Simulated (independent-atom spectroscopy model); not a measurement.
X-ray reflectivity of Fe / Al₂O₃

Model calculation of the specular X-ray reflectivity by Parratt recursion with Névot-Croce roughness and Henke factors; no beam divergence or background; θ is the grazing angle of incidence, not 2θ. Photon energy 8047.8 eV; layers from the top.

```
layer  density (g/cm³)  thickness (nm)  roughness of its top (nm)
   Fe             6.88            1.82                        0.4
Al₂O₃             3.95       substrate                       0.61
```

(θ (°), log₁₀ R): (0.100, -0.03), (0.150, -0.04), (0.200, -0.06), (0.250, -0.09), (0.300, -0.57), (0.350, -1.09), (0.400, -1.39), (0.450, -1.61), (0.500, -1.78), (0.550, -1.93), (0.600, -2.07), (0.650, -2.19), (0.700, -2.30), (0.750, -2.40), (0.800, -2.50), (0.850, -2.60), (0.900, -2.69), (0.950, -2.79), (1.000, -2.88), (1.050, -2.97), (1.100, -3.06), (1.150, -3.15), (1.200, -3.24), (1.250, -3.33), (1.300, -3.42), (1.350, -3.51), (1.400, -3.60), (1.450, -3.70), (1.500, -3.79), (1.550, -3.88), (1.600, -3.98), (1.650, -4.07), (1.700, -4.17), (1.750, -4.26), (1.800, -4.36), (1.850, -4.45), (1.900, -4.55), (1.950, -4.64), (2.000, -4.73), (2.050, -4.83)

The reflectivity stays below one half from 0.3° on. Away from its ends the grid shows no minima deeper than 0.02 in log₁₀ R, and log₁₀ R is -4.8 at 2.05°.
